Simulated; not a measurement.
YN (rock salt, Fm-3m) at seven volumes, the unnamed program at the r²SCAN level (PAW), scaled uniformly. One row is withheld.

| V (Å³/atom) | P (GPa) | gap on the k-mesh (eV) |
|---|---|---|
| 13.348 | ? | ? |
| 13.788 | 11.93 | 0.47 |
| 14.228 | 5.50 | 0.53 |
| 14.669 | -0.01 | 0.58 |
| 15.109 | -4.72 | 0.63 |
| 15.549 | -8.75 | 0.67 |
| 15.989 | -12.21 | 0.71 |

### Question
Fit the shown pressures and predict the withheld one.

### Answer
P = (3/2)B₀(x^(7/2) − x^(5/2))[1 + (3/4)(B′ − 4)(x − 1)] with x = (V₀/V)^(2/3). Least squares on the six rows gives V₀ = 14.668 Å³/atom, B₀ = 169 GPa, B′ = 4.17. At V = 13.348, x = 1.0649 and P = 19.41 GPa. The run itself gave 19.45 GPa.

### Question
Do the same for the gap.

### Answer
A parabola in y = ln(V/V₀) gives E_g = 0.58 + (1.7)y + (-2)y² eV; at y = -0.0943 that is 0.40 eV. The run gave 0.40 eV.

The cell was relaxed with r²SCAN under the symmetry of its start. No spin polarisation was allowed. Spin–orbit coupling is left out wherever it is not named.

Potentials: the later of the program's two PAW sets.
